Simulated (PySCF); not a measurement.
Data sheet of C4H8OSi (SMILES C[SiH]1CC(=O)C1)

```csv
quantity,value,level,conditions
dipole moment,3.77 D,"PBE/def2-TZVP, PySCF",[1]
dipole moment,3.98 D,"PBE0/def2-TZVP, PySCF",[1]
highest occupied level,-5.50 eV,"PBE/def2-TZVP, PySCF",[1]
highest occupied level,-6.97 eV,"PBE0/def2-TZVP, PySCF",[1]
mean static polarisability,77.2 bohr³,"PBE/def2-TZVP, PySCF",[1]
mean static polarisability,74.2 bohr³,"PBE0/def2-TZVP, PySCF",[1]
orbital gap,3.84 eV,"PBE/def2-TZVP, PySCF",[1]
orbital gap,6.40 eV,"PBE0/def2-TZVP, PySCF",[1]
```

[1] gas phase, geometry B3LYP-D3(BJ)/def2-SVP.

Levels differ between rows, so values are not all on one footing.
